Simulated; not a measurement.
InP (zinc blende, space group No. 216) at seven volumes, PBEsol (plane waves, PAW), scaled uniformly. One row is withheld.

```csv
V (Å³/atom),P (GPa),gap on the k-mesh (eV)
23.110,7.83,1.06
23.871,?,?
24.633,2.19,0.73
25.395,0.00,0.56
26.157,-1.85,0.41
26.919,-3.40,0.25
27.681,-4.71,0.10
```

Fit the shown pressures and predict the withheld one.

P = (3/2)B₀(x^(7/2) − x^(5/2))[1 + (3/4)(B′ − 4)(x − 1)] with x = (V₀/V)^(2/3). Least squares on the six rows gives V₀ = 25.395 Å³/atom, B₀ = 66.7 GPa, B′ = 4.63. At V = 23.871, x = 1.0421 and P = 4.77 GPa. The run itself gave 4.77 GPa.

Do the same for the gap.

A parabola in y = ln(V/V₀) gives E_g = 0.57 + (-5.3)y + (-1)y² eV; at y = -0.0619 that is 0.89 eV. The run gave 0.89 eV.

Space group F-43m (zinc blende). The PBEsol relaxation kept the symmetry of its start. Spin–orbit coupling is left out wherever it is not named.

Potentials: the earlier of the program's two PAW sets. The files were generated under PBE; for other functionals the program regenerates the frozen cores, and for LDA and PBEsol the local potential too.
